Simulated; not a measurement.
How far is this Ga₂SnO from the hull?

The calculation used DFT PBE, scalar-relativistic, plane waves, PAW. All cells share a 420 eV cutoff and Γ-centred k meshes spaced about 0.3 Å⁻¹ or finer (0.25 for metals, 2π included). No spin polarisation.

Energies over the elements count from the elements' standard structures at the same level (O₂ as a molecule), with no fitted energy shifts. The references include grey tin.

Temperature and zero-point effects are left out.

The competitors are the elements and 7 reference phases of this chemical system (from databases or known types: Ga2O, Ga2O3, GaSn3, Sn2O, Sn3O4, SnO, SnO2), relaxed at the same level; other known phases may be missing.

The candidate was reached from: InGaSe2 type (I4cm), changed on relaxing.

```xyz
8
Lattice="-3.6900 3.6900 2.9062 3.6900 -3.6900 2.9062 3.6900 3.6900 -2.9062" Properties=species:S:1:pos:R:3 pbc="T T T"
Ga   -1.0597    2.6303    2.9062
Ga    4.7497    1.0597    0.0000
Ga    2.6303    1.0597    2.9062
Ga    1.0597    2.6303    0.0000
Sn    0.0000    0.0000    2.9062
Sn    0.0000    0.0000    0.0000
O     0.0000    3.6900    1.4531
O     3.6900    0.0000    1.4531
```

The lowest competing mixture at this composition:

```json
{"phase": "Ga", "space group": "-", "source": "element", "share of atoms": "0.3333", "ΔE_f (eV/atom)": "-0.0013"}
{"phase": "Sn", "space group": "-", "source": "element", "share of atoms": "0.2500", "ΔE_f (eV/atom)": "0.000"}
{"phase": "Ga2O3", "space group": "C2/m (No. 12)", "source": "Materials Project", "share of atoms": "0.4167", "ΔE_f (eV/atom)": "-1.823"}
```

The lowest database cell of Ga (-0.0013) lies slightly below the reference, hence the non-zero entry.

Question: What are the hull's energy here, the candidate's formation energy and its margin?

Answer: The hull lies at -0.760 eV/atom, the weighted sum of the last column. The candidate has -0.636 eV/atom, which is 124 meV/atom above it. The candidate matches no cell in the subsets of the Crystallography Open Database and the Materials Project at hand. It is metastable at best. Phonons aren't part of this comparison.
